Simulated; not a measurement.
YOF (space group R-3m)

```xyz
12
Lattice="3.7377 2.1579 12.3823 -1.8688 1.0790 6.1912 0.0000 -2.1579 6.1912" Properties=species:S:1:pos:R:3 pbc="T T T"
Y      0.0000     0.0000    13.7778
Y      1.8688     1.0790    19.9689
Y      0.0000     0.0000     4.7957
Y      1.8688     1.0790    10.9868
O      0.0000     0.0000    11.5378
O      1.8688     1.0790    17.7290
O      0.0000     0.0000     7.0356
O      1.8688     1.0790    13.2268
F      0.0000     0.0000     2.4223
F      1.8688     1.0790     8.6134
F      0.0000     0.0000    16.1512
F      1.8688     1.0790    22.3423
```

A phonon eigenvector at L = (0.5, 0.0, 0.0) is frozen into this cell: atom i moves by Q times the vector below, so Q is the largest atomic displacement, in Å. The cell is held. (q is in reciprocal vectors of the primitive cell; the cell shown is doubled to hold the pattern.)

```tsv
atom	x	y	z
Y1	-0.043	0.074	0.000
Y2	0.043	-0.074	0.000
Y3	-0.043	0.074	0.000
Y4	0.043	-0.074	0.000
O5	0.262	-0.454	0.000
O6	-0.262	0.454	0.000
O7	0.262	-0.454	0.000
O8	-0.262	0.454	0.000
F9	0.500	-0.866	0.000
F10	-0.500	0.866	0.000
F11	0.500	-0.866	0.000
F12	-0.500	0.866	0.000
```

These are LDA (plane waves to 420 eV, PAW, scalar-relativistic) values and carry that method's errors. k mesh 5×10×10 (Γ-centred), Fermi-Dirac smearing 0.05 eV. E stands for the smeared free energy. YOF is run without spin polarisation. YOF was relaxed with its symmetry unable to fall. The zero of ΔE is the undisplaced structure.

| Q (Å) | ΔE (meV/cell) |
|---|---|
| -0.1000 | withheld |
| -0.0833 | 131.6 |
| -0.0667 | 84.1 |
| -0.0500 | 47.2 |
| -0.0333 | 21.0 |
| -0.0167 | 5.2 |
| 0.0000 | 0.0 |
| 0.0167 | 5.2 |
| 0.0333 | 21.0 |
| 0.0500 | 47.2 |
| 0.0667 | 84.1 |
| 0.0833 | 131.6 |
| 0.1000 | withheld |

### Question
Fit an even polynomial form (powers 2, 4) to the given rows and predict ΔE at Q = -0.1000.

### Answer
Least squares on the 11 given rows: ΔE = (18830)·Q² + (19130)·Q⁴, in meV/cell with Q in Å; root-mean-square residual 0.05 meV/cell. At -0.1000 the fit gives 190.2 meV/cell; the calculation gives 189.9 meV/cell, so the extrapolation is off by 0.3 (+0.2 %). The quadratic term alone would give 188.3 meV/cell.

(For displaced atoms, the force is minus the slope of the energy, and its curvature is a force constant, which sets phonon frequencies.)
